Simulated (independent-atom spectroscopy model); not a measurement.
# Ion backscattering of Ba₃Ca₂Si₂N₆

Material: Ba₃Ca₂Si₂N₆, density 4.572 g/cm³ (from a DFT-relaxed cell). Simulated ion backscattering from a thin film (Rutherford cross sections with L'Ecuyer screening, mean atomic weights, no energy loss or resonances); ideal resolution, and atoms about as light as the ion give no peak.

Input settings:

```yaml
task: "rbs"
elements: ["Ba", "Ca", "Si", "N"]
counts: [3, 2, 2, 6]
density: 4.572   # g/cm^3
ion: "Li"
ion_energy: 3.0   # MeV
scattering_angle: 120   # deg
```

Conditions: 3 MeV ⁷Li ions, scattering angle 120°.

```
energy (keV)  assignment  relative intensity  kinematic factor  cross section (b/sr)
         564           N                 2.3            0.1879                0.0805
        1392          Si                 3.9            0.4641                 0.419
        1763          Ca                 8.3            0.5878                 0.887
        2573          Ba               100.0            0.8578                  7.12
```

Problem. How do the shares of the listed intensity compare with the atomic fractions?

Solution. Ba: 87.4 % of the intensity, 23.1 % of the atoms; Ca: 7.2 % of the intensity, 15.4 % of the atoms; Si: 3.4 % of the intensity, 15.4 % of the atoms; N: 2.0 % of the intensity, 46.2 % of the atoms. The Rutherford cross section grows roughly as Z².
